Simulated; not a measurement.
The elements of this relaxed crystal are hidden behind letters.

```
lattice vectors (Å)
   0.0000    2.8554    2.8554
   2.8554    0.0000    2.8554
   2.8554    2.8554    0.0000
fractional positions
X 0.7500 0.7500 0.7500
X 0.2500 0.2500 0.2500
X 0.0000 0.0000 0.0000
Z 0.5000 0.5000 0.5000
```

Theory: DFT PBE, scalar-relativistic, plane waves, PAW. The final run on the 4-atom cell used 420 eV, a Γ-centred 14×14×14 mesh, 0.10 eV smearing and collinear spin.

```
Space group                                 : Fm-3m (No. 225)
Conventional cell                           : a = 5.711 Å
Volume per atom                             : 11.64 Å³
Density                                     : 6.84 g/cm³
Formation energy                            : −0.04 eV/atom
Gap on the 14×14×14 mesh of the 4-atom cell : 0 eV (a metal)
Net moment per atom                         : 0.73 μB
```

Energies are uncorrected and count from the elements' standard states at the same level.

Problem. X is a d-block element of period 4 and Z is a p-block element of period 3. Which elements are they?

Solution. X = Mn, Z = Al, so the formula is Mn3Al, here in the BiF3 (D0_3) type. Density times volume gives a mean mass of 6.84 × 11.64/1.6605 = 47.9 u per atom, and this set has 47.9 u. Mn on a site of symmetry -43m has 4 Al at 2.47 Å, 4 Mn at 2.47 Å and 6 Mn at 2.86 Å; Mn on a site of symmetry m-3m has 8 Mn at 2.47 Å and 6 Al at 2.86 Å; around Al lie 8 Mn at 2.47 Å and 6 Mn at 2.86 Å. 

Another magnetic order may lie lower. Symmetry constrained the relaxation, so the result can be a saddle point.

Wall time of the runs with 4 atoms in the input, where recorded: PBE single point, 6.2 s; PBE cell relaxation, 1.7 min. They ran on one thread of Arm Neoverse V2. Launch command: `dft run input.yaml --threads 1 --pin off --max-ram 2560MiB --backend cpu --events-out ev --progress --plain --runs-dir out`. Each time covers all that its run computed. The hosts were shared, so the times are rough. The program was a development build.
